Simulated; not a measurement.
Levels of theory for CaClF (P4/nmm)

All numbers come from an electronic-structure code. No spin polarisation and no zero-point or thermal motion.

The cell is CaClF (started from an entry of an open crystallographic database); cell and atoms were relaxed with r2SCAN. The symmetry is P4/nmm (No. 129, tetragonal); a = 3.867 Å, c = 6.873 Å in the conventional setting, 17.13 Å³ an atom. Ca is surrounded by 4 F at 2.35 Å and 5 Cl at 2.95–3.12 Å; Cl is surrounded by 5 Ca at 2.95–3.12 Å and 4 F at 3.10 Å; F is surrounded by 4 Ca at 2.35 Å and 4 Cl at 3.10 Å.

Relaxed lattice by functional, symmetry kept:

| functional | k mesh | a (Å) | c (Å) | volume (Å³/atom) |
| --- | --- | --- | --- | --- |
| PBE | 6×6×4 | 3.907 | 6.957 | 17.70 |
| r2SCAN | 6×6×4 | 3.867 | 6.873 | 17.13 |
| PBEsol | 6×6×4 | 3.846 | 6.763 | 16.67 |
| LDA | 6×6×4 | 3.781 | 6.635 | 15.81 |

On this one geometry the levels give:
```
   level  k mesh  gap (eV)      kind           edges  least direct gap (eV)
     LDA   6×6×4      5.42  indirect  M–Γ (0.77) → Γ                   5.44
     PBE   6×6×4      5.67  indirect  M–Γ (0.80) → Γ                   5.68
  r2SCAN   6×6×4      6.28  indirect  M–Γ (0.77) → Γ                   6.29
 r2SCANh   4×4×2      7.14  indirect  M–Γ (0.77) → Γ                   7.16
   HSE06   4×4×2      7.29  indirect  M–Γ (0.77) → Γ                   7.30
DDH-PBE0   4×4×2      8.77    direct               Γ                   8.77
    PBE0   4×4×2      8.05    direct               Γ                   8.05
```
PBE: smearing of 0.02 eV; the others have fixed occupations.
Wave cutoffs: 420 eV, 500 eV (r2SCAN, r2SCANh).
Points off the special ones are mesh points or PBE's searched band edges, reused at the other levels.

HSE06 gives an indirect gap of 7.29 eV, from M–Γ (0.77 of the way from M) to Γ; the least direct gap is 7.30 eV at Γ. Least and direct gap differ so little that the kind isn't settled. With r2SCAN, at Γ the top three valence levels group as 1+2 from the top, spread over 32 meV.

r2SCAN covers 38 % of the step from PBE to HSE06. Direct and least gap lie within 0.04 eV at some levels, so the kind of gap isn't settled.

r2SCAN (ground state on 6×6×4): ε∞: 2.92 along x and y, 2.82 along z. Born charges, averaged over directions: Ca +2.51, Cl -1.17, F -1.34 e. The program notes that the ground state's band table doesn't vouch for all the bands that the response reads. PBE (ground state on 6×6×4): The clamped-ion dielectric constant comes out as 3.10 along x and y, 2.99 along z. Born charges, averaged over directions: Ca +2.55, Cl -1.19, F -1.35 e. The program notes that the ground state's band table doesn't vouch for all the bands that the response reads.

On the PBEsol cell (a = 3.846 Å, c = 6.763 Å), with PBEsol: All optical modes at Γ are real, from 139 to 339 cm⁻¹ without the longitudinal term; this says nothing of other wave vectors. With the long-range field the highest mode reaches 432 cm⁻¹. ε∞: 3.19 along x and y, 3.08 along z. With the ions relaxed, ε⁰ is 10.7 along all three axes, to this precision. Born charges, averaged over directions: Ca +2.54, Cl -1.18, F -1.36 e. The program notes that the ground state's band table doesn't vouch for all the bands that the response reads.

The meshes of the hybrids are coarse, so their gaps aren't converged to the digits shown.

The splittings at Γ are without spin-orbit coupling, which regroups them where it is of like size.

Run times: 14 timed runs behind this took 2.1 to 32 s of wall time each (median 16 s), on 2 threads of AMD EPYC 7R13 (Zen 3), plus one NVIDIA H100 GPU for 7 of the runs. For example: LDA single point (6 atoms), 2.1 s on 2 threads; r2SCAN single point (6 atoms), 5.9 s on 2 threads; LDA relaxation (6 atoms), 13 s on 2 threads; PBE0 single point (6 atoms), 15 s on one NVIDIA H100 GPU, with 2 threads; r2SCANh single point (6 atoms), 20 s on one NVIDIA H100 GPU, with 2 threads; PBEsol phonon run, 23 s on one NVIDIA H100 GPU, with 2 threads. Each time covers all that its run computed. The hosts were shared, and the program was a development build.
